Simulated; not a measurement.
Ge3N4 (space group P6_3/m)

```
Ge3N4
1.0
    8.12945     0.00000     0.00000
   -4.06473     7.04031     0.00000
    0.00000     0.00000     3.11408
Ge N
6 8
Direct
  0.82908   0.23534   0.75000
  0.17092   0.76466   0.25000
  0.59375   0.82908   0.25000
  0.40625   0.17092   0.75000
  0.76466   0.59375   0.75000
  0.23534   0.40625   0.25000
  0.66667   0.33333   0.75000
  0.33333   0.66667   0.25000
  0.66953   0.97251   0.75000
  0.33047   0.02749   0.25000
  0.69703   0.66953   0.25000
  0.30297   0.33047   0.75000
  0.02749   0.69703   0.75000
  0.97251   0.30297   0.25000
```

This relaxed cell (volume V₀) is scaled evenly in all directions, its shape held. The atoms relax within the cell's symmetry.

These are PBE (plane waves to 420 eV, PAW, scalar-relativistic) values and carry that method's errors. k mesh 4×4×9 (Γ-centred), Fermi-Dirac smearing 0.05 eV. The energy includes the smearing's −TS. Compression counts positive. With the shape held, the modulus is that of even scaling; a crystal free to change shape is softer. Ge3N4 was relaxed with its symmetry unable to fall. This structure of Ge3N4 comes from the Materials Project and wasn't matched to a measured cell, so whether it has been observed is unchecked. ΔE is measured from the relaxed starting cell.

```csv
V (Å³/atom),ΔE (meV/atom)
10.694,withheld
11.203,123.7
11.712,51.1
12.222,11.9
12.731,0.0
13.240,10.3
13.749,38.7
14.258,81.5
14.768,135.8
```

Fit a third-order Birch-Murnaghan form (E₀, V₀, B₀, B₀′ free) to the given rows and predict ΔE at V = 10.694.

Least squares on the 8 given rows: ΔE = E₀ + (9V₀B₀/16)·y²·[2 + (B₀′ − 4)y], y = (V₀/V)^(2/3) − 1, with V₀ = 12.730 Å³/atom, B₀ = 173.0 GPa (160.2 GPa = 1 eV/Å³; the term in eV is multiplied by 1000), B₀′ = 4.25, E₀ = 0.12 meV/atom; root-mean-square residual 0.12 meV/atom. At 10.694 the fit gives 238.5 meV/atom; the calculation gives 236.9 meV/atom, so the extrapolation is off by 1.6 (+0.7 %). For the pressure the fit gives 43.7 GPa against the computed 42.9 GPa.

(A scan under strain: stresses follow from slopes of the energy per volume, elastic moduli from its curvatures.)
